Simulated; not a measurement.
Given:

ZnIn₂O₄:
```cif
data_In2O4Zn
_chemical_formula_sum 'In2 Zn1 O4'
_space_group_name_H-M_alt 'P 1'
_space_group_IT_number 1
_cell_length_a 6.01354
_cell_length_b 6.01354
_cell_length_c 6.01354
_cell_angle_alpha 134.030
_cell_angle_beta 134.030
_cell_angle_gamma 67.041
loop_
_space_group_symop_operation_xyz
  'x, y, z'
loop_
_atom_site_label
_atom_site_type_symbol
_atom_site_fract_x
_atom_site_fract_y
_atom_site_fract_z
_atom_site_occupancy
In1 In 0.50000 0.50000 0.00000 1
In2 In 0.25000 0.75000 0.50000 1
Zn1 Zn 0.00000 0.00000 0.00000 1
O1 O 0.33504 0.85327 0.96228 1
O2 O 0.89099 0.37277 0.03772 1
O3 O 0.14673 0.10901 0.48177 1
O4 O 0.62723 0.66496 0.51823 1
```

This is the PBEsol-relaxed structure.

Q: All from PBEsol (plane waves, PAW), unless another level is named. Give the electronic dielectric constant ε∞ (DFPT).

A: 4.90 (xx = yy), 4.79 (zz).

Q: Predict the Born charges (a third of the trace).

A: In +2.88 to +2.90, Zn +2.13, O -1.98 e.

Q: What about the static dielectric constant ε0 (ions relaxed, cell fixed)?

A: 9.74 (xx = yy), 8.48 (zz).

Space group I-4. The cell is a constructed one: a structure type filled with these elements; neither database checked (COD, Materials Project) lists it. Its standing as an ambient phase is unchecked. The cell was relaxed with PBEsol under the symmetry of its start; of distortions, only those at the zone centre were tested. Spin–orbit coupling is left out wherever it is not named.

Potentials: the earlier of the program's two PAW sets. The files were generated under PBE; for other functionals the program regenerates the frozen cores, and for LDA and PBEsol the local potential too.
